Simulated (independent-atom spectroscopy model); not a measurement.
Calculated thin-foil intensities (RBEB ionisation, xraylib yields and rates) for an ideal detector. Only a fixed set of main lines is modelled (Kα, Kβ; from Sc Lℓ, Lη, Lα, Lβ1-4,6,15, Lγ1-3; from Gd Mα and Mβ, which are rough), and Siegbahn partners within 80 eV are merged at their weighted mean. Lines under 0.5 % are left out. Conditions: 200 keV beam, spectrum up to 10 keV.

**Question.** Which composition gives this spectrum?

| energy (keV) | relative intensity |
| --- | --- |
| 0.183 | 100.0 |
| 1.686 | 3.4 |
| 1.762 | 1.3 |
| 1.922 | 86.2 |
| 1.996 | 36.8 |
| 2.035 | 0.52 |
| 2.068 | 5.5 |
| 2.347 | 0.75 |
| 2.377 | 3.3 |
| 2.519 | 0.97 |
| 2.696 | 88.5 |
| 2.834 | 32.2 |
| 2.906 | 7.5 |
| 2.923 | 0.61 |
| 3.001 | 5.9 |
| 3.144 | 2.2 |
| 3.364 | 1.3 |

In this model the signal per atom, relative to the largest, is 0.282 for the peak at 0.183, 0.975 for the peak at 1.922, 1.00 for the peak at 2.696.

A. YB₄Rh
B. YB₄Rh₄
C. Y₂B₆Rh₉
D. YB₂Rh₃

**Answer.** A. Assignments: 0.183 B Kα1,2, 1.686 Y Lℓ, 1.762 Y Lη, 1.922 Y Lα1,2, 1.996 Y Lβ1, 2.035 Y Lβ6, 2.068 Y Lβ3,4, 2.347 Y Lγ2,3, 2.377 Rh Lℓ, 2.519 Rh Lη, 2.696 Rh Lα1,2, 2.834 Rh Lβ1, 2.906 Rh Lβ3,4, 2.923 Rh Lβ6, 3.001 Rh Lβ2,15, 3.144 Rh Lγ1, 3.364 Rh Lγ2,3. Intensity over signal per atom gives B 100.0/0.282 ≈ 350, Y 86.2/0.975 ≈ 88, Rh 88.5/1.00 ≈ 88, in the ratio 4 : 1 : 1.
